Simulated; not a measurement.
The relaxed structure here is a generated cell of TaN: the first start was made by a random draw of sites in a space group, and the end was not matched to a known phase here, so it may be hypothetical. Known forms of TaN include space group No. 225.

One stationary structure of TaN. These are r2SCAN (plane waves to 500 eV, PAW, scalar-relativistic) values and carry that method's errors.

```xyz
8
Lattice="4.8564 -2.1154 0.0000 4.8564 2.1154 0.0000 -3.8070 0.0000 4.7700" Properties=species:S:1:pos:R:3 pbc="T T T"
N     -0.6225     0.0000     2.6125
N      2.9108     0.0000     3.9066
N      2.9950     0.0000     0.8633
N      6.5282     0.0000     2.1575
Ta     4.4687     0.0000     2.4166
Ta    -2.3758     0.0000     4.0977
Ta     8.2816     0.0000     0.6723
Ta     1.4370     0.0000     2.3533
```

Q: Find the space group and the Wyckoff positions (tolerance 0.01 Å).

A: Space group C2/m (No. 12); a = 9.7127 Å, b = 4.2307 Å, c = 6.1029 Å, α = γ = 90.00°, β = 128.59°

```json
[
 {"atom": "N", "site": "4i", "symmetry": "m", "x": "0.1506", "y": "0.0000", "z": "0.5477"},
 {"atom": "N", "site": "4i", "symmetry": "m", "x": "0.3793", "y": "0.0000", "z": "0.1810"},
 {"atom": "Ta", "site": "4i", "symmetry": "m", "x": "0.3413", "y": "0.0000", "z": "0.4934"},
 {"atom": "Ta", "site": "4i", "symmetry": "m", "x": "0.0921", "y": "0.0000", "z": "0.8591"}
]
```

Q: Give the shortest distances between elements (the closest pairs, up to four, under 3.6 Å).

A: N–Ta 2.08 Å; N–N 2.60 Å; Ta–Ta 2.79 Å.

| Property | Value |
|---|---|
| Volume per atom | 12.25 Å³ |
| Density | 13.21 g/cm³ |
| Band gap | zero (metallic) |
| Density of states at the Fermi level | about 0.28 states/eV/atom (0.05 eV Fermi–Dirac broadening, 13×13×10 k-mesh) |

The final run was done without spin polarisation, so it doesn't test for magnetism.

It was reached from a disturbed copy of a P6/mmm (No. 191) cell, against which it lies -1.33 eV/atom.
